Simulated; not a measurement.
Ge:
```yaml
crystal:
  lattice:
    - [5.64853, 0.00000, 0.00000]
    - [0.00000, 5.64853, 0.00000]
    - [0.00000, 0.00000, 27.00000]
  atoms:
    - { symbol: Ge, position: [0.79620, 0.50000, 0.50514] }
    - { symbol: Ge, position: [0.20380, 0.50000, 0.50514] }
    - { symbol: Ge, position: [0.50000, 0.79620, 0.49486] }
    - { symbol: Ge, position: [0.50000, 0.20380, 0.49486] }
```
The layer is periodic in x and y and isolated along z.

Relaxed with r²SCAN+D4. Special points in fractions of this cell's reciprocal vectors: M (0.500, 0.500, 0.000); Γ (0.000, 0.000, 0.000); X (0.000, 0.500, 0.000).

Task: List the band energies nearest the Fermi level at these points for the unnamed program at the r²SCAN+D4 level (PAW).

Result: In eV from the Fermi level; about four levels below and three above (degenerate sets whole), none deeper than 8.9 eV; … stands for higher levels left out; points with the same levels are listed once.

```json
[
 {"k": "M", "below": "-1.68 -0.71 -0.71 -0.35", "above": "2.69 3.61 …"},
 {"k": "Γ", "below": "-7.26 -7.26 -5.15 -2.85 -1.45", "above": "1.01 1.24 1.24"},
 {"k": "X", "below": "-2.76 -2.43 -2.24 -0.81", "above": "0.93 1.90 1.96"}
]
```

Space group P-4m2. The layer was typed in or built on a layer type; whether it exists free-standing was not checked. The cell was relaxed with r²SCAN+D4 under the symmetry of its start; its stability against distortions is not shown here. Spin–orbit coupling is left out wherever it is not named.

Potentials: the later of the program's two PAW sets.
